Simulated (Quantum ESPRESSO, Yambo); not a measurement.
Quasiparticle gap of AlAs at -2 % biaxial strain

```xyz
4
Lattice="3.9243 0.0000 0.0000 -1.9621 3.3985 0.0000 0.0000 0.0000 6.6409" Properties=species:S:1:pos:R:3 pbc="T T T"
Al     0.0000     2.2657     0.0205
Al     1.9621     1.1328     3.3409
As     0.0000     2.2657     2.4765
As     1.9621     1.1328     5.7970
```

The PBEsol cell relaxed from Materials Project entry mp-8881 was given a biaxial strain of -2 % along x and y, z relaxed, and the atoms were relaxed again.

Starting point: PBE (stringent potentials; pw.x of Quantum ESPRESSO, ONCV potentials, no spin-orbit coupling). G0W0 in Yambo: 3×3×2 Γ-centred k mesh, bands 9 to 403 and a 15 Ry block in the screening, 403 bands in G with the Bruneval-Gonze terminator, plasmon pole fitted at 27.2 eV.

```
Property                                                                                            Value
------------------------------------------------------------------------------------------------  -------
PBE gap along the band path                                                                       1.57 eV
PBE gap between the mesh's edge points (Γ → K)                                                    1.93 eV
G0W0 gap between the same points                                                                  2.52 eV
PBE smallest direct gap on the mesh (at Γ)                                                        2.04 eV
G0W0 direct gap at that point                                                                     2.82 eV
estimate of the fundamental G0W0 gap (path gap plus the correction; the mesh misses a band edge)  2.15 eV
```

| k point | band | E PBE (eV) | E QP (eV) | shift (eV) | Z |
|---|---|---|---|---|---|
| Γ | VB | 0.00 | -0.71 | -0.71 | 0.79 |
| Γ | CB | 2.04 | 2.11 | 0.07 | 0.80 |
| A | VB | -0.51 | -1.27 | -0.76 | 0.79 |
| A | CB | 2.81 | 2.90 | 0.08 | 0.79 |
| K | VB | -2.70 | -3.56 | -0.86 | 0.78 |
| K | CB | 1.93 | 1.81 | -0.13 | 0.81 |

Energies count from the PBE valence-band maximum.

Convergence of the G0W0 settings was not tested. The k mesh is coarse.

Spin-orbit splittings are left out.

This is not the ordinary phase of the substance; no match was found in the copy of COD used, and its stability was not checked.
